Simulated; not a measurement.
MoSe$_{2}$ in space group R3m (No. 160; Mo on 3a, Se on 3a, Se on 3a) under volume change, the unnamed program at the PBE+D3(BJ) level (PAW), shape and atoms relaxed at each volume.

```csv
V (Å³/atom),E − E(relaxed) (meV/atom),P (GPa),gap on the k-mesh (eV)
17.919,32.6,6.86,0.40
18.510,13.0,3.92,0.53
19.101,2.9,1.66,0.64
19.691,0.0,0.00,0.75
20.282,2.2,-1.13,0.87
20.873,7.9,-1.85,0.98
21.464,15.5,-2.27,1.10
```

Question: What does a third-order Birch–Murnaghan fit give for V₀, B₀ and B′?

Answer: V₀ = 19.70 Å³/atom, B₀ = 44.8 GPa, B′ = 11.0.

Question: How does the gap respond to pressure near equilibrium?

Answer: dE_g/d ln V ≈ 3.8 eV, so dE_g/dP = −(dE_g/d ln V)/B₀ ≈ -85 meV/GPa (for the gap sampled on this mesh).

The workflow started from a Materials Project entry (that database holds measured and hypothetical structures alike); the Crystallography Open Database copy checked does not list it. It is not the phase usual at ambient conditions (space group No. 194). Symmetry was held in the PBE+D3(BJ) relaxation; of distortions, only those at the zone centre were tested. No spin polarisation was allowed. Scalar-relativistic: spin–orbit coupling is off unless named, which matters more the heavier the elements.

Potentials: the later of the program's two PAW sets.
